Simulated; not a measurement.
A run. Input:

Input:
```yaml
crystal:
  lattice:
    - [1.6466234863, 0.9506785131, 5.2403165198]
    - [-1.6466234863, 0.9506785131, 5.2403165198]
    - [0.0, -1.9013570262, 5.2403165198]
  atoms:
    - { symbol: Sn, position: [0.5, 0.5, 0.5] }
    - { symbol: Be, position: [0.0, 0.0, 0.0] }
    - { symbol: N, position: [0.9031074935, 0.9031074935, 0.9031074935] }
    - { symbol: N, position: [0.0968925065, 0.0968925065, 0.0968925065] }
kpoints:
  mp_grid: { grid: [10, 10, 10] }
hamiltonian:
  xc: r2scan
  pseudopotentials: { paw: { folder: ./paw }, kind: paw }
scf:
  occupations: { method: gaussian, width: 0.01 }
relax:
  f_tol: 0.002
  max_steps: 60
  cell: { stress_tol: 0.015 }
output: { eigenvalues: true }
```

Output (shortened):

```
basis.fft_grid_basis auto: the FFT boxes are laid along the combinations [[1, 0, -1], [0, 1, -1], [0, 0, 1]] of the cell's own vectors, 3.293, 3.293 and 5.575 …
Pseudopotential: Sn, paw, valence charge 14
Pseudopotential: Be, paw, valence charge 2
Pseudopotential: N, paw, valence charge 5
Functional definition: r2SCAN
Crystal: 4 atoms, lattice volume = 49.219 Å³
Basis set: ecut = 500 eV, 1231 PW (Γ), FFT grids on a1−a3, a2−a3, a3, exchange–correlation on 100×100×180 points (64 copies of the dense FFT grid, shifted against one another)
Bands: 17, of which v1, the nominal top of the filled ones, is band 13 counted from 1 (12 counted from 0)
Symmetry: 12 space group operations
Space group: R-3m (ITA 166), of the structure as read, at distance tolerance 3.7e-5 Å
k-points: 116 of 1000
SCF iter   1: F=—  HF=-6904.345333 eV  |F-HF|=—  |Δ(HF+E_count)|=         —  Δρ=1.13e-1  dr2=7.69e0  dr2_τ=8.43e-1  ethr=3.10e-3  ⟨swp⟩=6.2  Hψ=11548  notcnv=0
preconditioner: auto → none
SCF iter   2: F=—  HF=-6902.843097 eV  |F-HF|=—  |Δ(HF+E_count)|=    1.50e0  Δρ=6.33e-2  dr2=1.27e0  dr2_τ=3.79e-1  ethr=3.10e-3  ⟨swp⟩=3.4  Hψ=5153  notcnv=0
SCF iter   3: F=—  HF=-6902.646184 eV  |F-HF|=—  |Δ(HF+E_count)|=   1.97e-1  Δρ=2.15e-2  dr2=1.54e-1  dr2_τ=6.93e-3  ethr=3.10e-3  ⟨swp⟩=2.2  Hψ=3847  notcnv=0
SCF iter   4: F=—  HF=-6902.662241 eV  |F-HF|=—  |Δ(HF+E_count)|=   1.61e-2  Δρ=5.05e-3  dr2=2.32e-2  dr2_τ=7.89e-4  ethr=5.91e-4  ⟨swp⟩=2.5  Hψ=3486  notcnv=0
SCF iter   5: F=—  HF=-6902.657566 eV  |F-HF|=—  |Δ(HF+E_count)|=   4.67e-3  Δρ=1.09e-3  dr2=3.54e-4  dr2_τ=2.83e-5  ethr=8.91e-5  ⟨swp⟩=2.8  Hψ=3220  notcnv=0
SCF iter   6: F=—  HF=-6902.657654 eV  |F-HF|=—  |Δ(HF+E_count)|=   8.79e-5  Δρ=3.01e-4  dr2=2.40e-5  dr2_τ=2.19e-6  ethr=1.36e-6  ⟨swp⟩=2.0  Hψ=3152  notcnv=0
SCF iter   7: F=—  HF=-6902.657679 eV  |F-HF|=—  |Δ(HF+E_count)|=   2.45e-5  Δρ=4.29e-5  dr2=4.74e-7  dr2_τ=5.54e-8  ethr=9.22e-8  ⟨swp⟩=2.1  Hψ=2875  notcnv=0
SCF iter   8: F=-6902.657679 eV  HF=-6902.657679 eV  |F-HF|=8.21e-9  |Δ(HF+E_count)|=   4.09e-7  Δρ=5.74e-6  dr2=7.33e-9  dr2_τ=7.11e-10  ethr=3.85e-10  ⟨swp⟩=6.4  Hψ=10381  notcnv=0
SCF 1 converged in 8 iterations: F = -6902.657679 eV  dr2 = 7.33e-9
relax step   1: F+E_penalty+E_count = -6902.65767907 eV  Δ(F+E_penalty+E_count) = +0.000e0 eV  max|allowed force component| = 2.050e-3 eV/Å  Δτ_max = 0.0000 Å  P = +0.015 GPa  Ω = 49.219 Å³  (8 SCF iters, dr2 threshold 1.00e-7 eV, accepted)
Crystal: 4 atoms, lattice volume = 49.225 Å³
iter 1 solved again at ethr=9.23e-10 eV; its pass at ethr=3.10e-3 eV (dr2=2.40e-7 eV) is discarded
SCF iter   1: F=—  HF=-6902.657678 eV  |F-HF|=—  |Δ(HF+E_count)|=         —  Δρ=1.99e-5  dr2=2.50e-7  dr2_τ=2.44e-7  ethr=9.23e-10  ⟨swp⟩=2.0  Hψ=12247  notcnv=0
preconditioner: auto → none
SCF iter   2: F=—  HF=-6902.657678 eV  |F-HF|=—  |Δ(HF+E_count)|=   1.96e-7  Δρ=8.42e-6  dr2=3.82e-8  dr2_τ=8.44e-9  ethr=9.23e-10  ⟨swp⟩=2.0  Hψ=2900  notcnv=0
SCF iter   3: F=—  HF=-6902.657678 eV  |F-HF|=—  |Δ(HF+E_count)|=   5.77e-9  Δρ=3.70e-6  dr2=4.16e-9  dr2_τ=2.24e-10  ethr=1.47e-10  ⟨swp⟩=2.0  Hψ=2641  notcnv=0
SCF iter   4: F=-6902.657678 eV  HF=-6902.657678 eV  |F-HF|=3.37e-11  |Δ(HF+E_count)|=   1.66e-9  Δρ=8.78e-7  dr2=2.65e-10  dr2_τ=1.57e-11  ethr=3.31e-12  ⟨swp⟩=5.0  Hψ=6932  notcnv=0
SCF 2 converged in 4 iterations: F = -6902.657678 eV  dr2 = 2.65e-10
relax step   2: F+E_penalty+E_count = -6902.65767829 eV  Δ(F+E_penalty+E_count) = +7.785e-7 eV  max|allowed force component| = 1.259e-4 eV/Å  Δτ_max = 0.0000 Å  P = -0.004 GPa  Ω = 49.225 Å³  energy of the carried Pulay correction = -1.091e-6 eV  (4 SCF …
Crystal: 4 atoms, lattice volume = 49.225 Å³
iter 1 solved again at ethr=5.83e-7 eV; its pass at ethr=3.10e-3 eV (dr2=1.52e-4 eV) is discarded
SCF iter   1: F=—  HF=-6902.657679 eV  |F-HF|=—  |Δ(HF+E_count)|=         —  Δρ=2.57e-6  dr2=2.98e-9  dr2_τ=2.89e-10  ethr=5.83e-7  ⟨swp⟩=3.0  Hψ=16491  notcnv=0
preconditioner: auto → none
SCF iter   2: F=—  HF=-6902.657679 eV  |F-HF|=—  |Δ(HF+E_count)|=   3.39e-8  Δρ=3.05e-6  dr2=4.19e-9  dr2_τ=6.56e-10  ethr=1.15e-11  ⟨swp⟩=4.0  Hψ=5397  notcnv=0
SCF iter   3: F=—  HF=-6902.657679 eV  |F-HF|=—  |Δ(HF+E_count)|=   1.01e-9  Δρ=1.27e-6  dr2=6.14e-10  dr2_τ=5.96e-11  ethr=1.15e-11  ⟨swp⟩=2.0  Hψ=2586  notcnv=0
SCF iter   4: F=—  HF=-6902.657679 eV  |F-HF|=—  |Δ(HF+E_count)|=  9.82e-11  Δρ=6.91e-7  dr2=1.85e-10  dr2_τ=1.63e-11  ethr=2.36e-12  ⟨swp⟩=1.3  Hψ=2146  notcnv=0
SCF iter   5: F=—  HF=-6902.657679 eV  |F-HF|=—  |Δ(HF+E_count)|=  3.09e-11  Δρ=8.41e-8  dr2=8.79e-12  dr2_τ=2.53e-13  ethr=1.00e-12  ⟨swp⟩=2.1  Hψ=2688  notcnv=0
SCF iter   6: F=-6902.657679 eV  HF=-6902.657679 eV  |F-HF|=5.46e-12  |Δ(HF+E_count)|=  1.82e-12  Δρ=4.03e-8  dr2=5.92e-13  dr2_τ=3.38e-14  ethr=1.00e-12  ⟨swp⟩=6.0  Hψ=8454  notcnv=0
SCF 3 converged in 6 iterations: F = -6902.657679 eV  dr2 = 5.92e-13
relax step   3: F+E_penalty+E_count = -6902.65767937 eV  Δ(F+E_penalty+E_count) = -1.075e-6 eV  max|allowed force component| = 1.106e-4 eV/Å  Δτ_max = 0.0000 Å  P = -0.003 GPa  Ω = 49.225 Å³  stress off target by 4.92e-3 GPa  SCF on the basis re-selected at …
basis re-selected at this cell: Δ(F+E_penalty+E_count) = -1.075e-6 eV, ΔP = +0.000 GPa vs the last step
the relaxation is at rest under the 12 symmetry operations that the run kept from its start: a minimum is not shown …
SCF converged after 6 iterations
Free energy (F): -6902.657679 eV
Harris-Foulkes:  -6902.657679 eV  (|F-HF|=5.46e-12)
Internal energy: -6902.657679 eV  (E = F + TS)
E sigma→0 (E₀):  -6902.657679 eV
Fermi energy:    9.133789 eV
--- Per-component energies (eV) ---
  E_band       = -90.637575
  E_kinetic    = 447.899822
  E_local      = -1836.389646  (includes V_loc(G=0)·N_el)
  E_nonlocal   = 219.140160
  E_hartree    = 858.827951
  E_xc         = -251.064672
  E_vxc        = -271.490943  (∫ρ·V_xc dr)
  E_paw        = -4719.223705  (= ΣΔE_a)
  E_vpaw       = -383.080712  (= ΣTr[D̂ρ^β])
  E_aug_tail   = 0.000017  (compensation charges beyond the density's cutoff)
  E_vtau       = 15.627857  (kinetic-family band-sum trace: ∫τ·v_τ [+ j·A + Jᵃ·Aᵃ] dr)
  E_ewald      = -1622.511772
  E_core_change = 0.664164  (= ΣΔE_core)
  E_smearing   =  0.000000  (= −TS)
  E_closure    =  0.000000  (closes the sum)
  Σ components = -6902.657679   (vs F -6902.657679, Δ=0.00e0)
  [band-id]    e_kinetic+e_local+e_nonlocal+2·e_hartree+e_vxc+e_vpaw+e_augmentation_tail+e_vtau = -90.637543   (vs E_band -90.637575, Δ=3.21e-5)
--- Forces (eV/Å), atoms counted from 1 ---
  atom   1  Sn     0.00000000     0.00000000     0.00000000
  atom   2  Be     0.00000000     0.00000000     0.00000000
  atom   3  N      0.00000000     0.00000000    -0.00011058
  atom   4  N      0.00000000     0.00000000     0.00011058
  max |Σ_I F_I| component: 3.70e-17 eV/Å
--- Stress (GPa, compression-positive) ---
       -0.004924       0.000000       0.000000
        0.000000      -0.004924       0.000000
        0.000000       0.000000      -0.000637
  P = ⅓ Tr σ = -0.0035 GPa (-0.035 kbar)
--- Band table (eV; the first three rows and the last of 116) ---
  k-point 0: bands = ["-12.8505", "-12.8247", "-12.8247", "-12.6744", "-12.6744", "-8.1965", "-6.0437", "2.0980", "6.2901", "7.1197", "7.1197", "8.0188", "8.0188", "10.0396", "13.3012", "16.1280", "17.7223"]
  k-point 1: bands = ["-12.8568", "-12.8293", "-12.8071", "-12.6896", "-12.6755", "-8.0744", "-5.9334", "2.1635", "6.1084", "6.4368", "6.9617", "7.5688", "7.9576", "10.8405", "13.8453", "15.1325", "17.8988"]
  k-point 2: bands = ["-12.9386", "-12.7880", "-12.7676", "-12.7158", "-12.6715", "-7.7160", "-5.6493", "2.2867", "4.7062", "6.4146", "6.5661", "6.6225", "7.8110", "12.1638", "13.3707", "15.2379", "18.1587"]
  k-point 115: bands = ["-12.8502", "-12.8249", "-12.8249", "-12.6743", "-12.6743", "-8.1454", "-6.1389", "2.5037", "5.2562", "7.5291", "7.5291", "7.5714", "7.5714", "12.2561", "12.2696", "15.7038", "18.1310"]
--- Relaxed structure (2 steps of the walk, 2 accepted, 1 SCFs on fresh bases) ---
  F+E_penalty+E_count = -6902.65767937 eV   max|allowed force component| = 1.106e-4 eV/Å   (the final SCF, on the basis selected at the relaxed cell)
  cell:  # Å, volume = 49.2253 Å³
    - [1.6467072095847364, 0.9507268507302454, 5.24040430160719]
    - [-1.6467072095847364, 0.9507268507302454, 5.24040430160719]
    - [0.0, -1.9014537014604909, 5.24040430160719]
  atoms:
    - { symbol: Sn, position: [0.49999999999999994, 0.49999999999999994, 0.49999999999999994] }
    - { symbol: Be, position: [0.0, 0.0, 0.0] }
    - { symbol: N, position: [0.903109871831563, 0.903109871831563, 0.903109871831563] }
    - { symbol: N, position: [0.0968901281684368, 0.0968901281684368, 0.0968901281684368] }
```

Cost: roughly 30 core-seconds on shared cores.

The start of the workflow was typed in or built on a structure type; neither database checked (COD, Materials Project) lists it. Its standing as an ambient phase is unchecked. The cell was relaxed with r²SCAN under the symmetry of its start; its stability against distortions is not shown here. Spin–orbit coupling is left out wherever it is not named.

Potentials: the earlier of the program's two PAW sets. The files were generated under PBE; for other functionals the program regenerates the frozen cores, and for LDA and PBEsol the local potential too.

The program is a plane-wave DFT code.
